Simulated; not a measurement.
Data:

GeSe:
```xyz
8
Lattice="8.6351 0.0000 0.0000 0.0000 3.7710 0.0000 0.0000 0.0000 6.0063" Properties=species:S:1:pos:R:3 pbc="T T T"
Ge     4.4340     0.9428     4.5636
Ge     0.1164     0.9428     4.4459
Ge     4.2011     2.8283     1.4428
Ge     8.5187     2.8283     1.5604
Se     7.1413     0.9428     0.5149
Se     2.8238     0.9428     2.4882
Se     1.4938     2.8283     5.4914
Se     5.8114     2.8283     3.5181
```

This is the r²SCAN-relaxed structure.

Problem. All from r²SCAN (plane waves, PAW), unless another level is named. Predict the formation energy from the elements (no fitted shifts).

Solution. -0.17 eV/atom.

Problem. And the electron effective mass with spin–orbit coupling?

Solution. 0.12, 0.15, 0.42 mₑ (principal values).

Problem. Next, the valence-band maximum?

Solution. at Γ.

Space group Pnma. The cell was relaxed with r²SCAN under the symmetry of its start. The volume moved by 50 % from the start of the relaxation. The references are the lowest solids computed at this level, not always the standard phases. Spin–orbit coupling is left out wherever it is not named.

Potentials: the later of the program's two PAW sets.

Edges and masses are those of Kohn–Sham bands, whose gap is no quasiparticle gap.
